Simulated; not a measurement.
B:
Space group Pm-3m (No. 221); a = b = c = 1.8776 Å, α = β = γ = 90.00°

```json
[
 {"atom": "B", "site": "1a", "symmetry": "m-3m", "x": "0.0000", "y": "0.0000", "z": "0.0000"}
]
```

This is the PBEsol-relaxed structure.

All from PBEsol (plane waves, PAW), unless another level is named. Predict the bulk modulus (Birch–Murnaghan fit).

242 GPa.

What about the elastic constants (relaxed ions, GPa)?

C11 = 476, C12 = 124, C44 = 5.5.

The cell is a constructed one: a structure type filled with these elements; neither database checked (COD, Materials Project) lists it. It is not the phase usual at ambient conditions (space group No. 166). The cell was relaxed with PBEsol under the symmetry of its start; its stability against distortions is not shown here. As this level gives no gap, shear constants depend on the k-mesh and smearing (Fermi–Dirac, 0.1 eV here).

Potentials: the earlier of the program's two PAW sets. The files were generated under PBE; for other functionals the program regenerates the frozen cores, and for LDA and PBEsol the local potential too.
